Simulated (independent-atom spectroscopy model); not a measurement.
## ScTaPb₂O₆: X-ray fluorescence

Material: ScTaPb₂O₆, density 8.836 g/cm³ (from a DFT-relaxed cell). Calculated with the Sherman equation for a thick sample under monochromatic light: primary fluorescence only, ideal detector. Only a fixed set of main lines is modelled (Kα, Kβ; from Sc Lℓ, Lη, Lα, Lβ1-4,6,15, Lγ1-3; from Gd Mα and Mβ, which are rough), and Siegbahn partners within 80 eV are merged at their weighted mean. Lines under 1 keV or 0.3 % are left out.

Input settings:

```yaml
task: "xrf"
elements: ["Sc", "Ta", "Pb", "O"]
counts: [1, 1, 2, 6]
density: 8.836   # g/cm^3
photon_energy: 8.048   # keV
incidence_angle: 30   # deg
take_off_angle: 60   # deg
```

Conditions: 8.048 keV photons, incidence 30°, take-off 60° from the surface.

```csv
energy (keV),assignment,relative intensity,depth (μm)
1.709,"Ta Mα1,2",14.0,0.54
1.766,Ta Mβ,4.3,0.50
2.347,"Pb Mα1,2",69.0,0.60
2.444,Pb Mβ,42.6,0.65
4.089,"Sc Kα1,2",100.0,0.81
4.460,"Sc Kβ1,3",15.0,0.94
```

The depth is the 1/e sampling depth of each line in this geometry.

Task: How do the shares of the listed intensity compare with the atomic fractions?

Result: Sc: 46.9 % of the intensity, 10.0 % of the atoms; Pb: 45.6 % of the intensity, 20.0 % of the atoms; Ta: 7.5 % of the intensity, 10.0 % of the atoms. Excitation, fluorescence yield and absorption in the matrix differ from line to line. No peak is listed for O (not excited, outside the range or under the cut).
